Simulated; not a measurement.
In r²SCAN in a plane-wave PAW code, WO3 in the ReO3 type structure (Pm-3m) relaxes to a = 3.796 Å. W has 6 nearest neighbours from 1.90 Å (octahedral); O has 2 nearest neighbours from 1.90 Å (linear). Its formation energy from the elements is -2.24 eV/atom, with no fitted shifts.

It is gapped at this level: 0.94 eV (indirect). The valence maximum lies at R and the conduction minimum at Γ.

The bulk modulus is 256 GPa. The relaxed-ion elastic constants in GPa are C11 = 668, C12 = 50.2, C44 = 74.9. The elastic constants imply a Debye temperature near 614 K.

A made-up cell: these elements were put on the sites of a structure type; the Crystallography Open Database copy checked does not list it. COD files the formula under space group No. 2, 14, 62, 129, 130, 191. Its standing as an ambient phase is unchecked. The cell was relaxed with r²SCAN under the symmetry of its start; whether a distortion lowers the energy is not shown. No spin polarisation was allowed. No Hubbard U is applied. The references are the lowest solids computed at this level, not always the standard phases (solids in place of the gases). Spin–orbit coupling is left out wherever it is not named.

Potentials: the later of the program's two PAW sets.
